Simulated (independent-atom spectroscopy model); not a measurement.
Calculated for a thin film: kinematic factor at the mean atomic weight, Rutherford cross section in the laboratory frame with L'Ecuyer screening, area = atoms × cross section. Energy loss, isotope splitting and nuclear resonances are left out, resolution is ideal, and atoms about as light as the ion give no peak. Conditions: 2.3 MeV ⁴He ions, scattering angle 120°.

Question: Which composition gives this spectrum?

| energy (keV) | relative intensity |
| --- | --- |
| 1396 | 36.6 |
| 2009 | 66.1 |
| 2067 | 100.0 |

In this model the signal per atom, relative to the largest, is 0.0611 for the peak at 1396, 0.661 for the peak at 2009, 1.00 for the peak at 2067.

A. Y₂Mg₁₂Cd
B. YMg₁₄Cd
C. YMg₆Cd
D. Y₂Mg₄Cd

Answer: C. Assignments: 1396 Mg, 2009 Y, 2067 Cd. Intensity over signal per atom gives Mg 36.6/0.0611 ≈ 600, Y 66.1/0.661 ≈ 100, Cd 100.0/1.00 ≈ 100, in the ratio 6 : 1 : 1.
